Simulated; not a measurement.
# Relaxation: CmSe$_{2}$

Run with:

```bash
dft run input.yaml --threads 2 --pin off --max-ram 4096MiB --backend cpu --events-out ev --progress --plain --runs-dir out
```

input.yaml:

```yaml
crystal:
  lattice:
    - [4.076834, -0.064365, -0.027354]
    - [-0.064365, 4.255732, -0.089365]
    - [-0.05589, -0.182592, 8.177791]
  atoms:
    - { symbol: Se, position: [0.021619, 0.021043, 0.969418] }
    - { symbol: Se, position: [0.483287, 0.436991, 0.03622] }
    - { symbol: Se, position: [0.488078, 0.022866, 0.616982] }
    - { symbol: Se, position: [0.019971, 0.497629, 0.363953] }
    - { symbol: Cm, position: [0.483014, 0.935315, 0.273782], spin: 7.0 }
    - { symbol: Cm, position: [0.991569, 0.520488, 0.727132], spin: -7.0 }
kpoints:
  mp_grid: { grid: [5, 4, 3], shift: [0.0, 0.5, 0.5] }
magnetization:
  spin_polarized: true
scf:
  occupations: { method: gaussian, width: 0.0315 }
  lower_state_search: "off"
hamiltonian:
  pseudopotentials: { kind: paw }
  xc: pbe
basis:
  ecutwfc: 420
  fft_grid_basis: typed
relax:
  max_steps: 80
  cell: { p_target: 0.0 }
output:
  forces: true
  stress: true
  eigenvalues: true
  bader: false
  populations: true
  elf: true
  write_potential: true
  volumetric_format: npy
  dos:
    e_range: [-12, 8]
    de: 0.05
    projected: { site_lists: { Cm: [Cm], Se: [Se] } }
checkpoint:
  read: saved_state
```

Origin of the cell: a strained cell with displaced atoms, so it need not be a known compound.

The saved state is a converged single point of the same cell, with its larger moments on Cm5 up, Cm6 down.

Excerpt of the output:

```
Cm: projections on atomic orbitals take those of the free atom [Xe 4f14 5d10] 5f7 6s2 6p6 6d1 7s2, of charge +0.00 (hamiltonian.pseudopotentials.projection_atoms); the dataset's partial waves […]
Pseudopotentials: kind: paw
Pseudopotential: Se, paw, valence charge 16, recommended cutoff 420 eV (normal), Se.paw
Pseudopotential: Cm, paw, valence charge 18, recommended cutoff 420 eV (normal), Cm.paw
Functional definition: PBE
  exchange = pbe_x(kappa = kappa, mu = beta*pi^2/3)
  correlation = pbe_c(beta = beta)
Crystal: 6 atoms, lattice volume = 141.776 Å³
Basis set: ecut = 420 eV, 2753 PW (Γ), exchange–correlation on 60×60×120 points (8 copies of the dense FFT grid, shifted against one another)
Bands: 69, of which v1, the nominal top of the filled ones, is band 50 counted from 1 (49 counted from 0)
Symmetry: 1 space group operations
[… 9 lines left out …]
Starting moments: Σ|m| = 14 μB on 2 of 6 sites; this step starts from the density that it was given
Functional: x = pbe(κ = 0.804, μ = 0.219515), c = pbe(β = 0.066725)
SCF iter   1: F=—  HF=-54272.733466 eV  Δρ=1.20e-3  dr2=1.12e-3  dr2_m=3.79e-4  M=0.000 μB ∫|m|=13.902 μB
SCF iter   2: F=—  HF=-54272.739653 eV  Δρ=8.47e-4  dr2=3.64e-4  dr2_m=1.88e-4  M=0.000 μB ∫|m|=13.902 μB
SCF iter   3: F=—  HF=-54272.744092 eV  Δρ=3.76e-4  dr2=5.06e-5  dr2_m=8.27e-5  M=0.000 μB ∫|m|=13.901 μB
SCF iter   4: F=—  HF=-54272.745183 eV  Δρ=1.73e-4  dr2=6.24e-6  dr2_m=3.74e-5  M=0.000 μB ∫|m|=13.901 μB
SCF iter   5: F=—  HF=-54272.745485 eV  Δρ=1.21e-4  dr2=1.08e-6  dr2_m=1.85e-5  M=0.000 μB ∫|m|=13.901 μB
SCF iter   6: F=—  HF=-54272.745791 eV  Δρ=1.78e-5  dr2=3.99e-7  dr2_m=1.21e-7  M=0.000 μB ∫|m|=13.902 μB
SCF iter   7: F=-54272.745793 eV  HF=-54272.745793 eV  Δρ=3.04e-6  dr2=1.45e-8  dr2_m=6.40e-9  M=0.000 μB ∫|m|=13.902 μB
relax step   1: F+E_penalty+E_count = -54272.745793 eV  Δ(F+E_penalty+E_count) = +0.000e0 eV  max|allowed force component| = 1.919e0 eV/Å  Δτ_max = 0.0000 Å  P = +3.919 GPa  Ω = 141.776 Å³  ( […]
relax step   2: F+E_penalty+E_count = -54273.512464 eV  Δ(F+E_penalty+E_count) = -7.667e-1 eV  max|allowed force component| = 7.790e-1 eV/Å  Δτ_max = 0.1981 Å  P = +0.108 GPa  Ω = 145.306 Å³ […]
relax step   3: F+E_penalty+E_count = -54273.883340 eV  Δ(F+E_penalty+E_count) = -3.709e-1 eV  max|allowed force component| = 1.187e-1 eV/Å  Δτ_max = 0.2000 Å  P = -0.186 GPa  Ω = 144.315 Å³ […]
relax step   4: F+E_penalty+E_count = -54273.879766 eV  Δ(F+E_penalty+E_count) = +3.574e-3 eV  max|allowed force component| = 5.373e-2 eV/Å  Δτ_max = 0.0206 Å  P = -0.301 GPa  Ω = 144.654 Å³ […]
relax step   5: F+E_penalty+E_count = -54273.904663 eV  Δ(F+E_penalty+E_count) = -2.132e-2 eV  max|allowed force component| = 4.481e-2 eV/Å  Δτ_max = 0.0212 Å  P = -0.066 GPa  Ω = 143.988 Å³ […]
relax step   6: F+E_penalty+E_count = -54273.906955 eV  Δ(F+E_penalty+E_count) = -2.292e-3 eV  max|allowed force component| = 1.562e-2 eV/Å  Δτ_max = 0.0066 Å  P = +0.016 GPa  Ω = 143.842 Å³ […]
relax step   7: F+E_penalty+E_count = -54273.906988 eV  Δ(F+E_penalty+E_count) = -3.282e-5 eV  max|allowed force component| = 6.161e-3 eV/Å  Δτ_max = 0.0025 Å  P = -0.005 GPa  Ω = 143.883 Å³ […]
relax step   8: F+E_penalty+E_count = -54273.907755 eV  Δ(F+E_penalty+E_count) = -7.673e-4 eV  max|allowed force component| = 6.194e-3 eV/Å  Δτ_max = 0.0000 Å  P = -0.003 GPa  Ω = 143.883 Å³  stress off target by 1.37e-2 GPa […]
SCF 8 converged in 7 iterations: F = -54273.907755 eV  dr2 = 3.50e-11
basis re-selected at this cell: Δ(F+E_penalty+E_count) = -7.673e-4 eV, ΔP = +0.002 GPa vs the last step (what re-selecting the basis moved, of the pressure what is left beyond the Pulay corre […]
SCF converged after 7 iterations
Magnetization: 0.0000 μB (50.0000 up, 50.0000 down)
Absolute magnetization: 13.9373 μB (∫|ρ↑−ρ↓|, with the PAW one-centre terms)
Spin contamination: 6.9985 ħ² per cell (⟨S²⟩ above its minimum at these occupations)
Per-site moments (μB) at R_I (Å): [(-0.000258, 1.201956), (0.000258, 1.201956), (0.004087, 1.245076), (-0.004094, 1.245096), (6.683091, 1.245096), (-6.683067, 1.245076)]
Free energy (F): -54273.907755 eV
Harris-Foulkes:  -54273.907755 eV  (|F-HF|=7.28e-12)
Internal energy: -54273.907755 eV  (E = F + TS)
E sigma→0 (E₀):  -54273.907755 eV
Fermi energy:    12.884228 eV
--- Per-component energies (eV) ---
  E_band       = -1291.665326
  E_kinetic    = 1187.075419
  E_local      = -12257.590298  (includes V_loc(G=0)·N_el)
  E_nonlocal   = -811.210171
  E_hartree    = 5728.311774
  E_xc         = -770.101339
  E_vxc        = -778.970909  (∫ρ·V_xc dr)
  E_paw        = -35462.130339  (= ΣΔE_a)
  E_vpaw       = -87.590877  (= ΣTr[D̂ρ^β])
  E_aug_tail   = -0.002459  (compensation charges beyond the density's cutoff)
  E_ewald      = -11888.260342
  E_smearing   = -0.000000  (= −TS)
  Σ components = -54273.907755   (vs F -54273.907755, Δ=0.00e0)
--- Forces (eV/Å), atoms counted from 1 ---
  atom   1  Se    -0.000156     0.000216    -0.005833
  atom   2  Se     0.000081    -0.000260     0.006194
  atom   3  Se    -0.000211    -0.000565     0.000799
  atom   4  Se     0.000182     0.000462    -0.001423
  atom   5  Cm     0.000448    -0.000163     0.002855
  atom   6  Cm    -0.000343     0.000311    -0.002594
  max |Σ_I F_I| component: 3.35e-7 eV/Å
--- Stress (GPa, compression-positive) ---
       -0.013661       0.000230       0.000708
        0.000230      -0.007658       0.004333
        0.000708       0.004333       0.011769
  P = ⅓ Tr σ = -0.0032 GPa (-0.032 kbar)
--- Relaxed structure (7 steps of the walk, 6 accepted, 1 SCFs on fresh bases) ---
  F+E_penalty+E_count = -54273.907755 eV   max|allowed force component| = 6.194e-3 eV/Å   (the final SCF, on the basis selected at the relaxed cell)
  cell:  # Å, volume = 143.8830 Å³
    - [4.091641, -0.000454, -0.000208]
    - [0.000447, 4.149778, -0.000252]
    - [0.000357, -0.000588, 8.473973]
  atoms:
    - { symbol: Se, position: [-0.002075, -0.010947, 0.997411] }
    - { symbol: Se, position: [0.497928, 0.489060, -0.001588] }
    - { symbol: Se, position: [0.497953, -0.010926, 0.629955] }
    - { symbol: Se, position: [-0.002108, 0.489039, 0.365885] }
    - { symbol: Cm, position: [0.497876, 0.989059, 0.272871] }
    - { symbol: Cm, position: [0.997965, 0.489045, 0.722954] }
--- Löwdin populations: 6 sites ---
  site symbol       q [e]    m [muB]
     0     Se     16.0059    -0.0006
     1     Se     16.0059     0.0006
     2     Se     16.2198     0.0134
     3     Se     16.2198    -0.0134
     4     Cm     17.6960     6.9367
     5     Cm     17.6961    -6.9366
  spilling = 0.001566 (of n_electrons = 100.000000)
```

Before:

Space group P1 (No. 1); the run's cell has a = 4.077 Å, b = 4.257 Å, c = 8.180 Å, α = 92.48°, β = 90.76°, γ = 91.76°. Shortest distances: Se–Se 2.58 Å, Cm–Se 2.74 Å.

After:

Space group Pmmn (No. 59); the run's cell has a = 4.092 Å, b = 4.150 Å, c = 8.474 Å, α = 90.01°, β = 90.00°, γ = 90.00°. Shortest distances: Se–Se 2.91 Å, Cm–Se 3.02 Å.

* Free energy lowered by: 193.7 meV/atom
* Volume change: 1.49 %
* Final pressure: 0.00 GPa
* Relaxation steps listed: 8
* Gap on the mesh: none (metal)
* Site moments at the end (small spheres, which read low): Cm5 +6.7, Cm6 -6.7 μB
* Total moment: 0.00 μB

Caveats: f shells without a U or exact exchange are poorly placed; no spin-orbit coupling, though heavy elements are present; the k mesh is coarse if the cell is a metal; the magnetic state was chosen at the start cell and may not be the lowest after relaxing; the program can leave such a cell on a higher state.

It ran for 450 s of wall time on 2 CPU thread(s) of a shared host, from a saved density.
